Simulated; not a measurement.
Zr₂CF₂:
```yaml
crystal:
  lattice:
    - [3.30314, 0.00000, 0.00000]
    - [-1.65157, 2.86061, 0.00000]
    - [0.00000, 0.00000, 37.00000]
  atoms:
    - { symbol: F, position: [0.33333, 0.66667, 0.43071] }
    - { symbol: Zr, position: [0.66667, 0.33333, 0.46673] }
    - { symbol: C, position: [0.00000, 0.00000, 0.50000] }
    - { symbol: Zr, position: [0.33333, 0.66667, 0.53327] }
    - { symbol: F, position: [0.66667, 0.33333, 0.56929] }
```
Free-standing layer in the xy plane with vacuum along z and no interaction between images.

Relaxed with PBE.

Task: All from DFT-PBE with PAW potentials, unless another level is named. Give the electronic character.

Result: metallic.

Task: And the gap with spin–orbit coupling?

Result: none.

Task: Next, the work function?

Result: 3.96 eV.

Space group P-3m1 (M2XT2 MXene (fcc sites)-type). The layer was typed in or built on a layer type; whether it exists free-standing was not checked. Symmetry was held in the PBE relaxation; whether a distortion lowers the energy is not shown. No spin polarisation was allowed. Scalar-relativistic: spin–orbit coupling is off unless named, which matters more the heavier the elements.

Potentials: the later of the program's two PAW sets.
